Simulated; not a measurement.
B:
```xyz
2
Lattice="1.6064 0.0000 0.0000 0.0000 2.8624 0.0000 0.0000 0.0000 28.0000" Properties=species:S:1:pos:R:3 pbc="T T F"
B      0.0000     0.0000    13.5470
B      0.8032     1.4312    14.4530
```
Free-standing layer in the xy plane with vacuum along z and no interaction between images.

Relaxed with r²SCAN+D4.

Q: All from DFT-r²SCAN+D4 with PAW potentials, unless another level is named. Give the electronic character.

A: metallic.

Q: Give the work function.

A: 5.47 eV.

Space group Pmmn (striped borophene-type). The layer was typed in or built on a layer type; whether it exists free-standing was not checked. Symmetry was held in the r²SCAN+D4 relaxation; its stability against distortions is not shown here.

Potentials: the later of the program's two PAW sets.
